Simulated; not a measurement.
BeO (wurtzite), relaxed with LDA (plane waves, PAW): a = b = 2.6648 Å, c = 4.3295 Å, α = β = 90.00°, γ = 120.00°.

gap (eV): 7.94
ΔH_f (eV/atom): -2.94
B₀ by P(V) fit (GPa): 232
K_Hill (GPa): 232
G_Hill (GPa): 163
ε∞: 3.10
ε0: 6.82
highest Γ mode, no LO–TO term (cm⁻¹): 895
electron conductivity mass (mₑ): 0.65
Θ_D (K): 1270

Q: The same phase is relaxed and computed with PBEsol in the same code. What are the cell and these values now?

A: a = b = 2.693 Å, c = 4.373 Å, α = β = 90.00°, γ = 120.00°.

- gap (eV): 7.51
- ΔH_f (eV/atom): -2.78
- B₀ by P(V) fit (GPa): 218
- K_Hill (GPa): 218
- G_Hill (GPa): 155
- ε∞: 3.13
- ε0: 7.09
- highest Γ mode, no LO–TO term (cm⁻¹): 871
- electron conductivity mass (mₑ): 0.59
- Θ_D (K): 1240

All cells were relaxed under the symmetry of their starts (and spin orders); stability against distortions was not tested throughout.

Potentials: the earlier of the program's two PAW sets. The files were generated under PBE; for other functionals the program regenerates the frozen cores, and for LDA and PBEsol the local potential too.

The program is a plane-wave DFT code.

Formation energies count from the lowest solids of the elements computed at the same level, not from gases.
